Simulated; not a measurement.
HfSiO4 (zircon type, space group I4_1/amd)

```xyz
12
Lattice="-3.3228 3.3228 3.0071 3.3228 -3.3228 3.0071 3.3228 3.3228 -3.0071" Properties=species:S:1:pos:R:3 pbc="T T T"
O      3.3228     2.0987    -1.0890
O      3.3228     1.2241     2.5926
O      3.3228    -1.2241     2.5926
O      0.0000     1.2241     1.9180
O      1.2241     0.0000     4.0961
O      4.5468     0.0000     0.4145
O      2.0987     0.0000     0.4145
O      2.0987     3.3228     1.0890
Si     0.0000     0.0000     3.0071
Si     3.3228     0.0000     1.5035
Hf     0.0000     3.3228     1.5035
Hf     0.0000     0.0000     0.0000
```

The slice is a (-1 -1 2) plane (indices of the conventional cell) through the point (0.681, 0.497, 0.816) (fractional), spanned by u = [111] and v = [1 -1 0] in vectors of this cell: u (5.58 Å) and v (9.40 Å, at 90° to u). It covers one period; positions are fractions (u, v).

Calculation: PBE (plane waves to 420 eV, PAW, scalar-relativistic). k mesh 6×6×6. These are valence fields of a PAW run, semicore shells included where kept as valence: close to a nucleus they are smooth pseudo fields. HfSiO4 is run without spin polarisation. HfSiO4 was relaxed with its symmetry unable to fall. Relaxed HfSiO4 has the space group of a phase filed in the COD or a table of measured cells, and wasn't matched to it further. Spin-orbit coupling is left out, though Hf is heavy.

Three fields on this plane, each scaled to ten steps between its own extremes (0 low, 9 high; the total valence density on a logarithmic scale, the potential cut 8 eV below its top; x marks points blanked near nuclei; v = 0 in the bottom row):

Map A
```
|xxx10000012210002xx|
|xx1000000000000015x|
|2100000000000000013|
|0000000000000000000|
|0000010000011000000|
|0000110000122100000|
|0001110000144210000|
|00000000001x4200000|
|0000000000122100000|
|0000000000110000000|
|0000000000000000221|
|100000000000000xxx3|
|10001232000001xxxxx|
|100038xx200002xxxxx|
|00015xxxx100029xxx2|
|00014xxxx2000149x41|
|00001xxxx3000012210|
|000001xx52000000000|
|0000001210000000000|
|1110000000000000000|
|1221000000000000000|
|0243100000000010000|
|0243100000000111000|
|0122100000000111000|
|0000000000000000000|
|0000000000000000000|
|0000000123200000000|
|000000039xx20000000|
|22100015xxxx2000001|
|xx510014xxxx510001x|
|xxx20001xxxx51001xx|
|xxx200002xx720002xx|
```

Map B
```
|xxx32000246899997xx|
|xx2200001468999985x|
|4332000003689999975|
|5442000004689999876|
|6554200135789999876|
|7766432356677998877|
|7888655565405677777|
|78998876640x0565566|
|7999987653202343346|
|7999997643112321135|
|7999998643222210025|
|799999865322330xxx4|
|79999876554443xxxxx|
|689983xx156665xxxxx|
|67875xxxx578870xxx0|
|66661xxxx3899970x05|
|44442xxxx5899998655|
|323320xx06899998764|
|2222200136899998753|
|2122321246899998754|
|3003443457899998764|
|3004565567899887765|
|5336887777788765566|
|6678998777776532345|
|6789998876654300014|
|5799999876543100002|
|5799999864332000001|
|579999970xx02100002|
|56899984xxxx1310023|
|xx688870xxxx054333x|
|xxx67663xxxx57765xx|
|xxx453330xx279886xx|
```

Map C
```
|xxx75445677642137xx|
|xx8655555443200258x|
|8765566543210001357|
|5555677643222100234|
|3345777644444311112|
|1245777555676531101|
|1235666556898642111|
|11234544579x9753211|
|1112233357898754332|
|2100111246787655554|
|4100012234565668876|
|520013444444568xxx8|
|63124677653357xxxxx|
|742468xx964347xxxxx|
|64358xxxx853469xxx9|
|53369xxxx8533579x97|
|43468xxxx8521346765|
|444579xx96410123444|
|5666678865210001234|
|7887655543100011235|
|8998654322111233346|
|8998643211123455446|
|7887532111124566555|
|6665421011234677655|
|4443210123345677654|
|3221001245555567653|
|3210002578876566653|
|442101479xx97555555|
|77532258xxxx9644567|
|xx853369xxxx964468x|
|xxx74358xxxx85347xx|
|xxx754579xx964347xx|
```

### Question
Assign the maps to these fields: density of the highest valence band (whole band, smooth part); valence electron density; electrostatic potential energy of an electron, from the cell's mean.

### Answer
A is the density of the highest valence band (whole band, smooth part); B is the electrostatic potential energy of an electron, from the cell's mean; C is the valence electron density.
